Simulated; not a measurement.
A relaxed structure of Ge. Space group I4₁/amd (No. 141), AFLOW prototype A_tI4_141_a (A5, as in Sn). These are r2SCAN (plane waves to 500 eV, PAW, scalar-relativistic) values and carry that method's errors.

Space group I4₁/amd, origin choice 1 (No. 141); a = 5.1296 Å, b = 5.1296 Å, c = 2.8367 Å, α = 90.00°, β = 90.00°, γ = 90.00°

```tsv
atom	site	symmetry	x	y	z
Ge	4a	-4m2	0.0000	0.0000	0.0000
```
(The calculation used a cell of 2 atoms; values per cell refer to that cell.)

For Ge, the volume per atom is 18.66 Å³ and the band gap comes out as zero (metallic). The density of states at the Fermi level is about 0.41 states/eV/atom (0.05 eV Fermi–Dirac broadening, 19×19×19 k-mesh) and the shortest distances is Ge–Ge 2.66 Å. The k-mesh is 19×19×19.

Band energies at high-symmetry points (eV from the Fermi level; labels of this space group; no spin-orbit coupling), from −5 eV up to 3.5 eV:

```tsv
point	energies
Γ	-3.89 -2.41 -2.41
X	0.69 0.69 2.37 2.37
M	–
Z	-3.88 -3.84 -3.84
Z0	-3.88 -3.84 -3.84
P	-4.50 -4.50
N	-2.62 -2.08 -1.56 2.80
```

No spin polarisation in the result.

The run could not lose the symmetry of its start.

It was reached from a disturbed copy of a P6/mmm (No. 191) cell (AFLOW prototype A_hP1_191_a (A_f, as in Sn)), against which it lies -0.02 eV/atom.

The relaxed structure has the type that Ge is known to take under pressure; here it was relaxed at zero pressure, from a generated start.
